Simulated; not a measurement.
Here is the system:

BAsO₄:
```cif
data_As2B2O8
_chemical_formula_sum 'B2 As2 O8'
_space_group_name_H-M_alt 'I-4'
_space_group_IT_number 82
_space_group_name_Hall 'I -4'
_cell_length_a 4.48599
_cell_length_b 4.48599
_cell_length_c 6.81234
_cell_angle_alpha 90.000
_cell_angle_beta 90.000
_cell_angle_gamma 90.000
loop_
_atom_site_label
_atom_site_type_symbol
_atom_site_symmetry_multiplicity
_atom_site_Wyckoff_symbol
_atom_site_fract_x
_atom_site_fract_y
_atom_site_fract_z
_atom_site_occupancy
B1 B 2 d 0.50000 0.00000 0.25000 1
As1 As 2 a 0.00000 0.00000 0.00000 1
O1 O 8 g 0.34212 0.22455 0.36748 1
```
(The calculation used a cell of 6 atoms; values per cell refer to that cell.)

This is the r²SCAN-relaxed structure.

All from r²SCAN in a plane-wave PAW code, unless another level is named. Give the smallest direct gap on the standard path.

6.00 eV.

And the hole effective mass?

1.3, 2.5, 4.0 mₑ (principal values).

What about the electron effective mass?

0.59, 0.67, 0.67 mₑ (principal values).

And the conduction-band minimum?

at Γ.

And the valence-band maximum?

at N.

The first step of the workflow began from a Materials Project structure, measured or hypothetical; the Crystallography Open Database files this formula in space group No. 82, but the cells were not matched. Its standing as an ambient phase is unchecked. Symmetry was held in the r²SCAN relaxation; its stability against distortions is not shown here. Scalar-relativistic: spin–orbit coupling is off unless named, which matters more the heavier the elements.

Potentials: the later of the program's two PAW sets.
